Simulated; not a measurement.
NiH (rock salt, space group No. 225) is relaxed with the unnamed program at the PBE level (PAW). What lattice parameters of the conventional cell result?

a = 3.723 Å.

Is it a metal or does it have a gap at this level?

No gap at this level.

Space group Fm-3m (rock salt). The first step of the workflow began from a Materials Project structure, measured or hypothetical; the Crystallography Open Database copy checked does not list it. Its standing as an ambient phase is unchecked. The PBE relaxation kept the symmetry of its start; of distortions, only those at the zone centre were tested. The run is not spin-polarised.

Potentials: the later of the program's two PAW sets.
